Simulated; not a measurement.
Input and command of a calculation (plane waves; scalar-relativistic PAW potentials unless the input names others):

```yaml
crystal:
  lattice:
    - [4.595719, -1.618462, 0.0]
    - [4.595719, 1.618462, 0.0]
    - [-4.008272, 0.0, 6.69741]
  atoms:
    - { symbol: Re, position: [0.160549, 0.160549, 0.21078] }
    - { symbol: Re, position: [0.839451, 0.839451, 0.78922] }
    - { symbol: Ge, position: [0.396658, 0.396658, 0.104128] }
    - { symbol: Ge, position: [0.603342, 0.603342, 0.895872] }
    - { symbol: As, position: [0.858895, 0.858895, 0.472467] }
    - { symbol: As, position: [0.141105, 0.141105, 0.527533] }
basis:
  ecutwfc: 420
kpoints:
  mp_grid: { grid: [12, 12, 6] }
hamiltonian:
  xc: pbe
scf:
  occupations: { method: gaussian, width: 0.1 }
  max_iter: 80
output:
  forces: true
  eigenvalues: true
  stress: true
ENCUT: 0.3
```

```bash
dft run input.yaml --threads 1 --pin off --max-ram 2560MiB --backend cpu --events-out ev --progress --plain --runs-dir out
```

Task: What will the program do with this input?

Result: The program refuses it, because of a keyword of another program (ENCUT: not typed → 0.3). Without that key it is accepted.

Abridged log:
```
Error: YAML parse error: error: line 26 column 1: unknown field `ENCUT`, expected one of crystal, accuracy, basis, kpoints, hamiltonian, magnetization, projection, total_charge, correlation, batch, efield, external_charges, scf, relax, neb, saddle, md, ramp, phonons, dielectric, real_time, elastic, magnetic_configurations, gw, evaluate, workflow, output, checkpoint, execution
  --> <input>:26:1
   |
24 |   eigenvalues: true
25 |   stress: true
26 | ENCUT: 0.3
   | ^ unknown field `ENCUT`, expected one of crystal, accuracy, basis, kpoints, hamiltonian, magnetization, projection, total_charge, correlation, batch, efield, external_charges, scf, relax, neb, saddle, md, ramp, phonons, dielectric, real_time, elastic, magnetic_configurations, gw, evaluate, workflow, output, checkpoint, execution
```